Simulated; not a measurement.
ZrCu (space group Cm)

```xyz
8
Lattice="3.1740 -4.0296 0.0000 3.1740 4.0296 0.0000 -1.4461 0.0000 5.1184" Properties=species:S:1:pos:R:3 pbc="T T T"
Zr     5.7361     0.0000     0.0044
Zr     1.1650     0.0000     5.0098
Zr     2.6329     2.2307     3.0383
Zr     2.6329    -2.2307     3.0383
Cu     3.9256     0.0000     2.2759
Cu     1.2990     0.0000     2.2245
Cu     4.1879    -2.0170     0.7918
Cu     4.1879     2.0170     0.7918
```

The slice is a (100) plane (indices of the conventional cell) through the point (0.445, 0.945, 0.155) (fractional), spanned by u = [001] and v = [1 -1 0] in vectors of this cell: u (5.32 Å) and v (8.06 Å, at 90° to u). It covers one period; positions are fractions (u, v).

Level of theory: LDA (plane waves to 420 eV, PAW, scalar-relativistic). k mesh 10×10×9. Inside the PAW spheres the values are not all-electron values, and peaks at nuclei hang on which shells count as valence. This structure of ZrCu comes from the Materials Project and wasn't matched to a measured cell, so whether it has been observed is unchecked. ZrCu is run without spin polarisation. ZrCu was relaxed with its symmetry unable to fall.

Three fields on this plane, each scaled to ten steps between its own extremes (0 low, 9 high; the total valence density on a logarithmic scale, the potential cut 8 eV below its top; x marks points blanked near nuclei; v = 0 in the bottom row):

Map A
```
|xxx513xx127xx|
|xx4741320395x|
|5642442124677|
|75xxx37753335|
|63xxxx8963213|
|75xxx37753335|
|5643442124677|
|xx4741320395x|
|xxx513xx127xx|
|xxx513xx136xx|
|xxx63132057xx|
|xx4654212695x|
|662xxx6654577|
|74xxxx2741114|
|54xxxxx730001|
|74xxxx2841114|
|662xxx6654577|
|xx4654212695x|
|xxx63132047xx|
|xxx513xx136xx|
```

Map B
```
|xxx549xx624xx|
|xx7546983136x|
|5678754312335|
|36xxx73223332|
|36xxxx3224432|
|35xxx73223332|
|5668754312335|
|xx7547983136x|
|xxx549xx624xx|
|xxx549xx624xx|
|xxx53687313xx|
|xx7555420026x|
|568xxx4100235|
|36xxxx7201232|
|37xxxxx201332|
|36xxxx7201232|
|568xxx4100235|
|xx7555420026x|
|xxx53687314xx|
|xxx549xx624xx|
```

Map C
```
|xxx740xx068xx|
|xx6850002796x|
|7764454467787|
|97xxx48876568|
|96xxxx9985457|
|97xxx48876568|
|7764454467887|
|xx6850002796x|
|xxx730xx068xx|
|xxx640xx067xx|
|xxx76100388xx|
|xx6765557996x|
|774xxx7998777|
|87xxxx4996447|
|85xxxxx984236|
|87xxxx4996447|
|774xxx7998777|
|xx6765557996x|
|xxx76000388xx|
|xxx630xx067xx|
```

Question: Assign the maps to these fields: electron localisation function (ELF); valence electron density; electrostatic potential energy of an electron, from the cell's mean.

Answer: A is the electron localisation function (ELF); B is the valence electron density; C is the electrostatic potential energy of an electron, from the cell's mean.
